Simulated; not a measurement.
In plane-wave PAW LDA, SiO2 in the orthorhombic phase (C222_1; Si on 8c, O on 8c, O on 4a, O on 4b) relaxes to a = 7.982 Å, b = 8.645 Å, c = 4.702 Å. Si has 4 nearest neighbours from 1.60 Å (tetrahedral); O on 8c has 2 nearest neighbours from 1.61 Å (bent); O on 4a has 2 nearest neighbours from 1.61 Å (bent). Its formation energy from the elements is -2909 meV/atom, with no fitted shifts.

It is gapped at this level: 5.53 eV (direct). The valence maximum lies at Γ and the conduction minimum at Γ. Electrons at the band edge weigh 0.52 mₑ (isotropic).

The elastic constants imply a Debye temperature near 513 K. Born charges are Si +3.32, O -1.72 to -1.64 e. The phonon dispersion is stable (no imaginary branch). Without the LO–TO term the highest mode at Γ lies at 1207 cm⁻¹.

The workflow started from a Materials Project entry (that database holds measured and hypothetical structures alike); the Crystallography Open Database files this formula in space group No. 20, but the cells were not matched. It is not the phase usual at ambient conditions (space group No. 92, 152, 154). The cell was relaxed with LDA under the symmetry of its start. The references are the lowest solids computed at this level, not always the standard phases (solids in place of the gases).

Potentials: the later of the program's two PAW sets.
